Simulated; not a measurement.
## Slab of CsCl AlOs (110), 1 layer

The slab is cut from the CsCl crystal, which needn't be the stable phase, as relaxed on PAW files (13.46 Å³/atom), with 16 Å of vacuum and a dipole correction:

```xyz
2
Lattice="2.9974 0.0000 0.0000 0.0000 4.2389 0.0000 0.0000 0.0000 16.0000" Properties=species:S:1:pos:R:3 pbc="T T T"
Al    2.2480    1.0597    8.0000
Os    0.7493    3.1792    8.0000
```

Level of theory: DFT with r²SCAN, scalar-relativistic, in the program; a Γ-centred 12×9×1 k mesh, Fermi–Dirac smearing of 0.08 eV, no spin polarisation. LAPW: all electrons, basis error target 1 meV/atom; PAW: frozen-core files, cutoff 500 eV.

The bulk energy comes from a cell in the slab's orientation on a 12×9×9 mesh. The surface energy is (E(slab) − N·E(bulk))/2A at zero smearing, the mean of both faces; thin slabs carry quantum-size effects.

Spin–orbit coupling is left out, which matters for the heavy atoms. The PAW files were made under PBE. The cell is 1×1, so reconstructions are forbidden, and in slabs of four or five layers the relaxations can be far larger than at a real surface.

Problem. As cut, the LAPW slab lies 4.430 eV above 2 atoms of bulk. What surface energy is that?

Solution. Over two faces of 12.71 Å² it is 174.3 meV/Å², and times 16.02 J/m² per eV/Å² that gives γ = 2.793 J/m².

| method | γ as cut (J/m²) | Φ as cut (eV) |
| --- | --- | --- |
| LAPW | 2.793 | 5.50 |
| PAW | 2.797 | 5.50 |

Problem. What changes if the vacuum is set to 7 Å?

Solution. LAPW then gives: no gap, work function 5.46 (top) and 5.49 (bottom) eV; PAW: no gap, work function 5.40 (top) and 5.44 (bottom) eV. The program warns that the vacuum is too thin.

Problem. What changes if relativity is switched off, at the same positions?

Solution. LAPW then gives: no gap, work function 5.24 eV.

Time and hardware: 7 timed runs behind this (inputs of 2 to 4 atoms) took 11 s to 1.7 min of wall time each (median 40 s), on one thread of Intel Xeon Platinum 8375C (Ice Lake). Launch command: `dft run input.yaml --threads 1 --pin off --max-ram 3584MiB --backend cpu --events-out ev --progress --plain --runs-dir out`. The hosts were shared with other jobs. The program was a development build.
